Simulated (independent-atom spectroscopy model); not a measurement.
## Electron backscattering and penetration of KNaTeH₆O₆

Material: KNaTeH₆O₆, density 2.773 g/cm³ (from a DFT-relaxed cell). Monte Carlo simulation with 6000 electron tracks, free-atom Dirac elastic cross sections and the Joy-Luo stopping power; no straggling, secondaries or channelling.

Beam tilt 60° from the normal.

```tsv
beam (keV)	backscatter coefficient	mean exit energy / beam energy	depth holding 99 % of tracks (nm)	median deposition depth (nm)	radius holding 90 % of exits (nm)
2	0.41	0.69	67	16	48
3	0.42	0.71	130	31	85
5	0.42	0.72	280	72	200
```

Run: 0.29 s of CPU time on 1 thread of Intel(R) Xeon(R) Processor @ 2.60GHz (shared host), peak memory 0.87 GiB.
